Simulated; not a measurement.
Formation energies at 0 K from the unnamed program at the PBEsol level (PAW), against the elements in the same set-up, with no fitted corrections:

```
phase                                       ΔH_f (eV/atom)
------------------------------------------  --------------
Co2Si, Pnma (Si on 4c, Co on 4c, Co on 4c)          -0.537
CoSi2, fluorite or antifluorite type                -0.580
```

Problem. Is CoSi, P2_13 (Co on 4a, Si on 4a) stable against these phases and the elements? Estimate its formation energy too.

Solution. Its ΔH_f is -0.730 eV/atom. The lowest competing mixture is 0.50 Co2Si + 0.50 CoSi2 (fractions of atoms) at -0.559 eV/atom, so it lies 171 meV/atom below it and is stable within this set. The full set behind this holds at least three quarters of the ordered compounds of these elements in the selection from the Crystallography Open Database that was checked; others could change the result.

Spin orders computed, not proven ground states: Co2Si, Pnma (Si on 4c, Co on 4c, Co on 4c) ferromagnetic. Began spin-polarised and lost the moments: CoSi, P2_13 (Co on 4a, Si on 4a); CoSi2, fluorite or antifluorite type. All cells were relaxed under the symmetry of their starts (and spin orders); stability against distortions was not tested throughout.

Potentials: the later of the program's two PAW sets.

Formation energies count from the lowest solids of the elements computed at the same level, not from gases.
